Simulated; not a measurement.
BaTiO3:
```
BaTiO3
1.0
    3.97020     0.00000     0.00000
    0.00000     3.97020     0.00000
    0.00000     0.00000     3.97020
Ba Ti O
1 1 3
Cartesian
  1.98510   1.98510   1.98510
  0.00000   0.00000   0.00000
  1.98510   0.00000   0.00000
  0.00000   1.98510   0.00000
  0.00000   0.00000   1.98510
```

x, y and z are the axes in which the lattice vectors are written.

### Question
Give the high-frequency dielectric tensor and the Born effective charge tensors of the independent atoms from DFPT, PBEsol in a plane-wave PAW code.

### Answer

ε∞:
```
6.73  0.00  0.00
0.00  6.73  0.00
0.00  0.00  6.73
```
Z* of atom 1 (Ba), rows: field, columns: displacement, in e:
```
2.78  0.00  0.00
0.00  2.78  0.00
0.00  0.00  2.78
```
Z* of atom 2 (Ti), rows: field, columns: displacement, in e:
```
7.34  0.00  0.00
0.00  7.34  0.00
0.00  0.00  7.34
```
Z* of atom 3 (O), rows: field, columns: displacement, in e:
```
-5.81   0.00   0.00
 0.00  -2.16   0.00
 0.00   0.00  -2.16
```

Space group Pm-3m (cubic perovskite). This is a known high-temperature phase of the composition, computed here at zero pressure and temperature. The cell was relaxed with PBEsol under the symmetry of its start; whether a distortion lowers the energy is not shown. No spin polarisation was allowed. Spin–orbit coupling is left out wherever it is not named.

Potentials: the earlier of the program's two PAW sets. The files were generated under PBE; for other functionals the program regenerates the frozen cores, and for LDA and PBEsol the local potential too.
